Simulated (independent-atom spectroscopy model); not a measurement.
**X-ray reflectivity of MoS₂ / GaAs**

Simulated: specular X-ray reflectivity by Parratt recursion with Névot-Croce roughness and Henke factors; no beam divergence or background; θ is the grazing angle of incidence, not 2θ. Photon energy 6930.3 eV; layers from the top.

```tsv
layer	density (g/cm³)	thickness (nm)	roughness of its top (nm)
MoS₂	4.65	3.98	0.65
GaAs	5.32	substrate	0.58
```

| θ (°) | log₁₀ R |
| --- | --- |
| 0.1 | -0.02 |
| 0.15 | -0.02 |
| 0.2 | -0.04 |
| 0.25 | -0.05 |
| 0.3 | -0.08 |
| 0.35 | -0.17 |
| 0.4 | -0.90 |
| 0.45 | -1.33 |
| 0.5 | -1.64 |
| 0.55 | -1.89 |
| 0.6 | -2.11 |
| 0.65 | -2.29 |
| 0.7 | -2.46 |
| 0.75 | -2.60 |
| 0.8 | -2.74 |
| 0.85 | -2.86 |
| 0.9 | -2.98 |
| 0.95 | -3.09 |
| 1 | -3.20 |
| 1.05 | -3.30 |
| 1.1 | -3.41 |
| 1.15 | -3.51 |
| 1.2 | -3.62 |
| 1.25 | -3.73 |
| 1.3 | -3.83 |
| 1.35 | -3.94 |
| 1.4 | -4.06 |
| 1.45 | -4.17 |
| 1.5 | -4.29 |
| 1.55 | -4.40 |
| 1.6 | -4.52 |
| 1.65 | -4.63 |
| 1.7 | -4.75 |
| 1.75 | -4.86 |
| 1.8 | -4.97 |
| 1.85 | -5.07 |
| 1.9 | -5.17 |
| 1.95 | -5.26 |
| 2 | -5.35 |
| 2.05 | -5.44 |
| 2.1 | -5.52 |
| 2.15 | -5.60 |
| 2.2 | -5.68 |
| 2.25 | -5.77 |
| 2.3 | -5.85 |
| 2.35 | -5.94 |
| 2.4 | -6.03 |
| 2.45 | -6.13 |
| 2.5 | -6.23 |
| 2.55 | -6.34 |

The reflectivity stays below one half from 0.4° on. Away from its ends the grid shows no minima deeper than 0.02 in log₁₀ R, and log₁₀ R is -6.3 at 2.55°.
